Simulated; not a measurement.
Sc₂Al:
```yaml
crystal:
  lattice:
    - [-1.56575, 1.56575, 6.30671]
    - [1.56575, -1.56575, 6.30671]
    - [1.56575, 1.56575, -6.30671]
  atoms:
    - { symbol: Al, position: [0.00000, 0.00000, 0.00000] }
    - { symbol: Sc, position: [0.34508, 0.34508, 0.00000] }
    - { symbol: Sc, position: [0.65492, 0.65492, 0.00000] }
```

Relaxed with PBEsol. Special points in fractions of this cell's reciprocal vectors: Γ (0.000, 0.000, 0.000); X (0.000, 0.000, 0.500); P (0.250, 0.250, 0.250); N (0.000, 0.500, 0.000); M (0.500, 0.500, -0.500); S (0.265, 0.735, -0.265); S0 (-0.265, 0.265, 0.265); R (-0.031, 0.031, 0.500); G (0.500, 0.500, -0.031).

List the band energies nearest the Fermi level at these points for PBEsol (plane waves, PAW).

In eV from the Fermi level; about four levels below and three above (degenerate sets whole), none deeper than 8.9 eV; points with the same levels are listed once.

```json
[
 {"k": "Γ", "below": "-7.63 -3.26 -2.62 -0.18", "above": "0.47 1.58 1.74"},
 {"k": "X", "below": "-1.77 -1.65 -1.54 -0.05", "above": "0.62 1.02 1.66"},
 {"k": "P", "below": "-2.65 -1.69 -1.67 -1.67", "above": "0.35 0.35 0.84"},
 {"k": "N", "below": "-3.46 -1.30 -0.86 -0.39", "above": "0.74 0.85 2.04"},
 {"k": "M", "below": "-7.33 -4.77 -1.19 -0.35", "above": "0.73 1.03 1.92 1.92"},
 {"k": "S", "below": "-3.30 -1.57 -0.76 -0.28", "above": "0.68 0.87 2.03"},
 {"k": "R", "below": "-1.75 -1.65 -1.59 -0.06", "above": "0.75 1.01 1.66"}
]
```

Space group I4/mmm (MoSi2 or CaC2 type). A made-up cell: these elements were put on the sites of a structure type; neither database checked (COD, Materials Project) lists it. Its standing as an ambient phase is unchecked. The PBEsol relaxation kept the symmetry of its start; its stability against distortions is not shown here. The run is not spin-polarised.

Potentials: the earlier of the program's two PAW sets. The files were generated under PBE; for other functionals the program regenerates the frozen cores, and for LDA and PBEsol the local potential too.
